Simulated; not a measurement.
ScF3:
```xyz
4
Lattice="3.9727 0.0000 0.0000 0.0000 3.9727 0.0000 0.0000 0.0000 3.9727" Properties=species:S:1:pos:R:3 pbc="T T T"
Sc     0.0000     0.0000     0.0000
F      0.0000     0.0000     1.9863
F      1.9863     0.0000     0.0000
F      0.0000     1.9863     0.0000
```

Cartesian axes are those of the cell as given.

**Question.** Give the high-frequency dielectric tensor and the Born effective charge tensors of the independent atoms from DFPT, DFT-LDA with PAW potentials.

**Answer.** 
ε∞:
```
2.28  0.00  0.00
0.00  2.28  0.00
0.00  0.00  2.28
```
Z* of atom 1 (Sc), rows: field, columns: displacement, in e:
```
3.98  0.00  0.00
0.00  3.98  0.00
0.00  0.00  3.98
```
Z* of atom 2 (F), rows: field, columns: displacement, in e:
```
-0.64   0.00   0.00
 0.00  -0.64   0.00
 0.00   0.00  -2.70
```

Space group Pm-3m (ReO3 type). The first step of the workflow began from a Materials Project structure, measured or hypothetical; the Crystallography Open Database files this formula in space group No. 221, but the cells were not matched. Whether it is the stable phase at ambient conditions was not checked. The LDA relaxation kept the symmetry of its start; phonons show weakly imaginary modes. The run is not spin-polarised.

Potentials: the earlier of the program's two PAW sets. The files were generated under PBE; for other functionals the program regenerates the frozen cores, and for LDA and PBEsol the local potential too.
